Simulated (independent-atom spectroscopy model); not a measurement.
## X-ray fluorescence of BaSrNdSbO₆

Material: BaSrNdSbO₆, density 6.186 g/cm³ (from a DFT-relaxed cell). Simulated primary fluorescence of a thick homogeneous sample (Sherman equation, xraylib cascade cross sections); no secondary enhancement or detector response. Only a fixed set of main lines is modelled (Kα, Kβ; from Sc Lℓ, Lη, Lα, Lβ1-4,6,15, Lγ1-3; from Gd Mα and Mβ, which are rough), and Siegbahn partners within 80 eV are merged at their weighted mean. Lines under 1 keV or 0.3 % are left out.

Input settings:

```yaml
task: "xrf"
elements: ["Ba", "Sr", "Nd", "Sb", "O"]
counts: [1, 1, 1, 1, 6]
density: 6.186   # g/cm^3
photon_energy: 30.0   # keV
incidence_angle: 45   # deg
take_off_angle: 45   # deg
```

Conditions: 30 keV photons, incidence 45°, take-off 45° from the surface.

```
energy (keV)  assignment  relative intensity  depth (μm)
       4.465    Ba Lα1,2                0.56         2.3
       4.827      Ba Lβ1                0.39         2.7
       4.897    Ba Lβ3,4                0.33         2.8
       5.228    Nd Lα1,2                 1.4         3.2
       5.722      Nd Lβ1                0.73         2.9
       5.829      Nd Lβ3                0.32         3.0
      14.142    Sr Kα1,2               100.0          17
      15.832    Sr Kβ1,3                20.3          22
      16.085      Sr Kβ2                 2.7          23
```

The depth is the 1/e sampling depth of each line in this geometry.

Problem. How do the shares of the listed intensity compare with the atomic fractions?

Solution. Sr: 97.1 % of the intensity, 10.0 % of the atoms; Nd: 1.9 % of the intensity, 10.0 % of the atoms; Ba: 1.0 % of the intensity, 10.0 % of the atoms. Excitation, fluorescence yield and absorption in the matrix differ from line to line. No peak is listed for Sb, O (not excited, outside the range or under the cut).
